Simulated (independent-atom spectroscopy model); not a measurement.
## X-ray fluorescence of Na₄Eu₂SiAs₄

Material: Na₄Eu₂SiAs₄, density 4.253 g/cm³ (from a DFT-relaxed cell). Calculated with the Sherman equation for a thick sample under monochromatic light: primary fluorescence only, ideal detector. Only a fixed set of main lines is modelled (Kα, Kβ; from Sc Lℓ, Lη, Lα, Lβ1-4,6,15, Lγ1-3; from Gd Mα and Mβ, which are rough), and Siegbahn partners within 80 eV are merged at their weighted mean. Lines under 1 keV or 0.3 % are left out.

Conditions: 59.54 keV photons, incidence 90°, take-off 30° from the surface.

```tsv
energy (keV)	assignment	relative intensity	depth (μm)
5.843	Eu Lα1,2	0.70	6.1
6.457	Eu Lβ1	0.49	7.9
10.532	As Kα1,2	1.3	10
40.902	Eu Kα2	53.9	140
41.542	Eu Kα1	100.0	150
46.905	Eu Kβ3	12.8	180
47.038	Eu Kβ1	24.8	180
48.253	Eu Kβ2	8.8	180
```

The depth is the 1/e sampling depth of each line in this geometry.

No peak is listed for Na, Si: its lines are not excited, lie outside the range or fall under the cut.
